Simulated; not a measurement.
Task: GaAs (wurtzite, space group No. 186) is relaxed with plane-wave PAW PBE. What lattice parameters of the conventional cell result?

Result: a = 4.050 Å, c = 6.672 Å.

Task: Give the free coordinates with the occupied sites.

Result: In one choice of origin and axes:

```json
[
 {"atom": "Ga", "site": "2b", "symmetry": "3m.", "x": "0.6667", "y": "0.3333", "z": "0.4999"},
 {"atom": "As", "site": "2b", "symmetry": "3m.", "x": "0.3333", "y": "0.6667", "z": "0.3741"}
]
```

Task: Is it a metal or does it have a gap at this level?

Result: A gap of 0.17 eV, direct.

Space group P6_3mc (wurtzite). The first step of the workflow began from a Materials Project structure, measured or hypothetical; the Crystallography Open Database copy checked does not list it. It is not the phase usual at ambient conditions (space group No. 216). The PBE relaxation kept the symmetry of its start; its stability against distortions is not shown here. Spin–orbit coupling is left out wherever it is not named.

Potentials: the later of the program's two PAW sets.
